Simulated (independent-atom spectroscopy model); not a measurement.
Neutron scattering length density of K₂TiF₆

Material: K₂TiF₆, density 3.001 g/cm³ (from a cell in the Crystallography Open Database). Computed from tabulated neutron scattering lengths and cross sections; absorption goes as the wavelength, and magnetic scattering is left out.

Wavelength 10 Å.

```
Scattering length density                                : 2.85 × 10⁻⁶ Å⁻²
Critical q                                               : 0.0120 Å⁻¹
Absorption coefficient                                   : 0.433 cm⁻¹
Incoherent coefficient                                   : 0.0257 cm⁻¹
N × coherent cross section (no crystal structure)        : 0.218 cm⁻¹
1/e length, absorption and incoherent                    : 21.8 mm
X-ray scattering length density at Cu Kα (rₑNΣf₁, Henke) : 24.5 × 10⁻⁶ Å⁻²
```
